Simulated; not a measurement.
A geometry of Zr away from equilibrium: the start of the relaxation of a relaxed Zr cell displaced along its unstable phonon at q = (0, 0, ½) of its primitive reciprocal cell (78i cm⁻¹), largest move 0.15 Å. The numbers are results of PBE (plane waves to 420 eV, PAW, scalar-relativistic), not measurements. Γ-centred k-mesh 12×12×6 on the run's cell (coarser than for final values), Fermi–Dirac smearing 0.05 eV.

```xyz
2
Lattice="3.0164 0.0000 0.0000 -1.5082 2.6122 0.0000 0.0000 0.0000 6.0577" Properties=species:S:1:pos:R:3:forces:R:3 pbc="T T T" free_energy=-8367.045 pressure_GPa=-0.2
Zr     0.0000     0.1500     0.0000    0.0000    0.2688    0.0000
Zr     0.0000    -0.1500     3.0289    0.0000   -0.2688    0.0000
```

Positions in Å, forces in eV/Å, free energy of the cell in eV (comparable only within this code, potentials and settings). Largest force: 0.27 eV/Å, on Zr1, Zr2 (atoms numbered as listed); the geometry lies 0.34 eV/atom above the end of its relaxation.

No spin polarisation in the result.

The run could not lose the symmetry of its start.

Of the parent cell (P6/mmm (No. 191)): it is a generated cell of Zr: the first start was made by placing the elements on the sites of a structure type, and the end was not matched to a known phase here, so it may be hypothetical. Known forms of Zr include space group No. 194.
